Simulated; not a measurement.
In DFT-PBEsol with PAW potentials, NaBi in the L1₀ or tetragonal B2 structure (P4/mmm) relaxes to a = 3.365 Å, c = 4.899 Å. Na has 12 nearest neighbours from 3.36 Å (cuboctahedral); Bi has 12 nearest neighbours from 3.36 Å (cuboctahedral). Its formation energy from the elements is -0.32 eV/atom, with no fitted shifts.

Electronic character: metallic (no gap). Gap from PBEsol with spin–orbit coupling: none (metallic).

The bulk modulus is 32.0 GPa. The relaxed-ion elastic constants in GPa are C11 = 78.9, C12 = 18.1, C13 = 14.3, C33 = 51.1, C44 = 11.7, C66 = 8.5. The elastic constants imply a Debye temperature near 164 K. The highest mode at Γ lies at 161 cm⁻¹.

The first step of the workflow began from a Materials Project structure, measured or hypothetical; the Crystallography Open Database copy checked does not list it. With Na and Bi taken as one species the cell has the higher symmetry Fm-3m, so it may be an ordered model of a mixed-site phase. Its standing as an ambient phase is unchecked. The cell was relaxed with PBEsol under the symmetry of its start; of distortions, only those at the zone centre were tested. As this level gives no gap, shear constants depend on the k-mesh and smearing (Fermi–Dirac, 0.1 eV here). As this level gives no gap, phonon frequencies hold no LO–TO term and depend on the k-mesh and smearing (Fermi–Dirac, 0.1 eV here). Axis ratios of metals converge slowly with the k-mesh, so a and c are less sure than the volume. On the denser mesh and wider smearing of the elastic run this cell carries a stress of 0.4 GPa. The references are the lowest solids computed at this level, not always the standard phases. Spin–orbit coupling is left out wherever it is not named.

Potentials: the later of the program's two PAW sets.
